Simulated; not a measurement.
Input:

TlI:
```
CELL_PARAMETERS angstrom
      4.24541     0.00000     0.00000
      0.00000     4.24541     0.00000
      0.00000     0.00000     4.24541
ATOMIC_POSITIONS crystal
  Tl 0.00000 0.00000 0.00000
  I  0.50000 0.50000 0.50000
```

This is the r²SCAN+D4-relaxed structure.

Problem. All from r²SCAN+D4 in a plane-wave PAW code, unless another level is named. Predict the Bader charges.

Solution. Tl +0.62, I -0.62 e.

Space group Pm-3m (CsCl type). The workflow started from a Materials Project entry (that database holds measured and hypothetical structures alike); the Crystallography Open Database files this formula in space group No. 221, but the cells were not matched. Its standing as an ambient phase is unchecked. The cell was relaxed with r²SCAN+D4 under the symmetry of its start; whether a distortion lowers the energy is not shown. Spin–orbit coupling is left out wherever it is not named.

Potentials: the later of the program's two PAW sets.
